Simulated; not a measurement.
Starting cell, Mg₃Sb₂ (A-La2O3 type, space group P-3m1):

```
Mg3Sb2
1.0
    4.55082     0.00000     0.00000
   -2.27541     3.94112     0.00000
    0.00000     0.00000     7.18056
Sb Mg
2 3
Direct
  0.33333   0.66667   0.22416
  0.66667   0.33333   0.77584
  0.00000   0.00000   0.00000
  0.33333   0.66667   0.63261
  0.66667   0.33333   0.36739
```

Scan: atom 1 (Sb, nearest neighbour Mg at 2.822 Å; its periodic images, 4.6 Å or more away, move with it) is displaced along Cartesian [110], direction (0.707, 0.707, 0.000) in Cartesian axes, by s. The other atoms stay.

Level of theory: PBEsol (plane waves to 420 eV, PAW, scalar-relativistic). k mesh 10×10×6 (Γ-centred), Fermi-Dirac smearing 0.05 eV. Energies are smeared free energies. Mg3Sb2 was relaxed with its symmetry unable to fall. Spin-orbit coupling is left out, though Sb is heavy. ΔE is measured from the undisplaced structure.

```csv
s (Å),ΔE (meV/cell)
-0.560,923
-0.448,544
-0.336,284
-0.224,118
-0.112,28
0.000,0
0.112,26
0.224,102
0.336,228
0.448,withheld
0.560,643
```

Task: Fit a polynomial form (powers 2, 3, 4) to the given rows and predict ΔE at s = 0.448.

Result: Least squares on the 10 given rows: ΔE = (2129)·s² + (-791.9)·s³ + (1169)·s⁴, in meV/cell with s in Å; root-mean-square residual 1.3 meV/cell. At 0.448 the fit gives 403 meV/cell; the calculation gives 407 meV/cell, so the interpolation is off by -4 (-1.0 %). The quadratic term alone would give 427 meV/cell.

(For displaced atoms, the force is minus the slope of the energy, and its curvature is a force constant, which sets phonon frequencies.)
